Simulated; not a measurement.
## Formation energy of Ac2S in the antifluorite structure

Method: PBEsol, scalar-relativistic; no spin polarisation; PAW, 600 eV, 8×8×8 k-mesh, Gaussian smearing of 0.05 eV; PAW files: the program's generated set soft_2.

The start was a prototype's sites filled with these elements, not a measured cell.

Symmetry: Fm-3m, No. 225, cubic system. Conventional cell: a = 7.232 Å, b = 7.232 Å, c = 7.232 Å, α = 90.00°, β = 90.00°, γ = 90.00°. Around Ac (site symmetry -43m) lie 4 S at 3.13 Å. S (site symmetry m-3m) has 8 Ac at 3.13 Å as nearest neighbours. (Shells end 15 % past the nearest neighbour.)

The elements were computed in their standard states with the same datasets, cutoff and functional (metals past bismuth relaxed, though not below 94.5 % of their measured volumes, the rest of the way estimated from pressure and bulk modulus). Total energies depend on the potentials used, so only differences within one code and one set of settings carry meaning.

Energy of the relaxed cell (3 atoms, smearing extrapolated to zero): -32604.213 eV. Elements, in eV/atom: Ac -15858.377, S -884.892.

**Question.** What is the formation energy?

**Answer.** [-32604.213 − (2 × -15858.377 + 1 × -884.892)] / 3 = -0.86 eV/atom, or -83 kJ per mole of atoms.

The value is for 0 K, without zero-point energy. Uncorrected semilocal values for oxides, chalcogenides and halides often miss by tenths of an eV an atom. A negative value shows stability against the elements alone, not against other compounds or structures.

A formal count (Ac³⁺, S²⁻) leaves 4 electrons a formula unit beyond the anions' closed shells. They go into the bands above the anion p states, which fits the metal found.

For elements this heavy, spin–orbit coupling would shift levels and gaps; it isn't included here.

Cost: 5 of the runs behind this (PBEsol single point; inputs of 3 atoms) needed 5.1 to 23 s of wall time each (median 5.3 s), on 4 threads (processor not recorded). The program was a development build.
